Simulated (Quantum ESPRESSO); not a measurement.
Field gradients of LiCNO from PBE PAW (JTH datasets; density from pw.x of a modified build of Quantum ESPRESSO, gradients reconstructed from it by a script), 25 Ha, k-mesh 8×8×8 through Γ:

```
LiCNO
1.0
    1.63577     0.94441     4.80967
   -1.63577     0.94441     4.80967
    0.00000    -1.88882     4.80967
Li C N O
1 1 1 1
Cartesian
  0.00000   0.00000   0.11320
  0.00000   0.00000   7.16786
  0.00000   0.00000   5.97601
  0.00000   0.00000   8.38659
```
The cell was made here from a computed Materials Project entry: strained by +1 % along the unique axis and by -0.5 % across it, atoms relaxed (PBE without dispersion, pw.x of Quantum ESPRESSO, symmetry kept). The parent is LiCNO in R3m; whether this form has been observed was not checked. Stability against distortions was not tested.

Vzz is the sum of three terms, each taken along its main axis: the smooth valence density, the ions (nucleus and frozen core) with the augmentation charges of all other spheres, and the all-electron minus smooth density in the atom's own sphere. The split hangs on the datasets.  Cores are frozen. Against all-electron runs on small test molecules, this scheme's |Vzz| missed by +9 % on C, under 1 % on N, −2 to +6 % on O.

```json
[
 {"site": "C (atom 2)", "smooth valence density": "-1.843", "ions and other spheres": "1.648", "own sphere": "…", "Vzz (a.u.)": "…"},
 {"site": "N (atom 3)", "smooth valence density": "-0.700", "ions and other spheres": "0.712", "own sphere": "…", "Vzz (a.u.)": "…"},
 {"site": "O (atom 4)", "smooth valence density": "-0.369", "ions and other spheres": "0.671", "own sphere": "…", "Vzz (a.u.)": "…"}
]
```

Question: Complete the blanks.

Answer: 
- C (atom 2), own sphere: -0.275
- C (atom 2), Vzz (a.u.): -0.470
- N (atom 3), own sphere: -0.116
- N (atom 3), Vzz (a.u.): -0.103
- O (atom 4), own sphere: 0.818
- O (atom 4), Vzz (a.u.): 1.120
